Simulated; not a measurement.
Bi2Se3:
```
CELL_PARAMETERS angstrom
      2.08225     1.20219    10.06134
     -2.08225     1.20219    10.06134
      0.00000    -2.40438    10.06134
ATOMIC_POSITIONS crystal
  Bi 0.39770 0.39770 0.39770
  Bi 0.60230 0.60230 0.60230
  Se 0.00000 0.00000 0.00000
  Se 0.21771 0.21771 0.21771
  Se 0.78229 0.78229 0.78229
```

Relaxed with r²SCAN. Special points in fractions of this cell's reciprocal vectors: Γ (0.000, 0.000, 0.000); T (0.500, 0.500, 0.500); H2 (0.824, 0.176, 0.500); H0 (0.500, -0.176, 0.176); L (0.500, 0.000, 0.000); S0 (0.338, -0.338, 0.000); S2 (0.662, 0.000, 0.338); F (0.500, 0.000, 0.500).

Question: List the band energies nearest the valence-band maximum at these points for r²SCAN (plane waves, PAW).

Answer: In eV from the valence-band maximum; about four levels below and three above (degenerate sets whole), none deeper than 8.9 eV; points with the same levels are listed once.

```
k                          below           above
--  ----------------------------  --------------
Γ   -1.55 -1.55 -1.02 -1.02 0.00  0.82 1.96 1.96
T        -1.10 -1.10 -1.10 -0.28  0.98 2.10 2.10
H2       -2.49 -1.61 -0.79 -0.54  2.28 2.90 3.24
L        -2.46 -1.62 -1.10 -0.51  1.48 2.61 3.42
S0       -2.64 -1.60 -0.82 -0.55  2.29 3.06 3.10
F        -1.75 -1.42 -1.28 -0.90  1.84 2.55 2.96
```

Space group R-3m. The r²SCAN relaxation kept the symmetry of its start. A crystal of weakly bound layers computed without a dispersion correction: the cell and the soft elastic constants depend strongly on that. Scalar-relativistic: spin–orbit coupling is off unless named, which matters more the heavier the elements.

Potentials: the later of the program's two PAW sets.
